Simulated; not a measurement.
ZnS (wurtzite, P6_3mc) at seven volumes, the unnamed program at the r²SCAN level (PAW), shape and atoms relaxed at each. One row is withheld.

| V (Å³/atom) | P (GPa) | gap on the k-mesh (eV) |
|---|---|---|
| 17.823 | ? | ? |
| 18.411 | 5.54 | 3.07 |
| 18.998 | 2.55 | 2.92 |
| 19.586 | 0.00 | 2.78 |
| 20.174 | -2.17 | 2.64 |
| 20.761 | -4.01 | 2.51 |
| 21.349 | -5.59 | 2.38 |

Question: Fit the shown pressures and predict the withheld one.

Answer: P = (3/2)B₀(x^(7/2) − x^(5/2))[1 + (3/4)(B′ − 4)(x − 1)] with x = (V₀/V)^(2/3). Least squares on the six rows gives V₀ = 19.586 Å³/atom, B₀ = 78.2 GPa, B′ = 4.36. At V = 17.823, x = 1.0649 and P = 9.07 GPa. The run itself gave 9.05 GPa.

Question: Do the same for the gap.

Answer: A parabola in y = ln(V/V₀) gives E_g = 2.78 + (-4.7)y + (1)y² eV; at y = -0.0943 that is 3.22 eV. The run gave 3.22 eV.

The cell was relaxed with r²SCAN under the symmetry of its start; phonons on a q-mesh show no instability.

Potentials: the later of the program's two PAW sets.
